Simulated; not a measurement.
Ce (fcc (Cu type), space group No. 225) under volume change, the unnamed program at the r²SCAN+D4 level (PAW), scaled uniformly.

```
V (Å³/atom)  E − E(relaxed) (meV/atom)     P (GPa)
-----------  -------------------------  ----------
22.702                      (withheld)  (withheld)
23.450                            14.2        3.24
24.199                             3.3        1.47
24.947                             0.0        0.00
25.696                             2.9       -1.23
26.444                      (withheld)  (withheld)
27.193                            23.9       -3.16
```

### Question
Complete the blanks.

### Answer

- 26.444, E − E(relaxed) (meV/atom): 11.2
- 26.444, P (GPa): -2.27
- 22.702, E − E(relaxed) (meV/atom): 34.1
- 22.702, P (GPa): 5.38

### Question
What does a third-order Birch–Murnaghan fit give for V₀, B₀ and B′?

### Answer
V₀ = 24.95 Å³/atom, B₀ = 45.1 GPa, B′ = 4.9.

Space group Fm-3m (fcc (Cu type)). Symmetry was held in the r²SCAN+D4 relaxation. The workflow began spin-polarised and lost its moments. The curve is thus that of non-magnetic fcc Ce, closer in kind to the collapsed α phase than to γ-Ce, which has local 4f moments. Its volume lies over 15 % below that of γ-Ce, and a magnetic state at larger volume may be lower in energy at this level. The 4f shell is in the valence. No Hubbard U is applied. The pairwise dispersion correction was not fitted to metals. Spin–orbit coupling is left out wherever it is not named.

Potentials: the later of the program's two PAW sets.
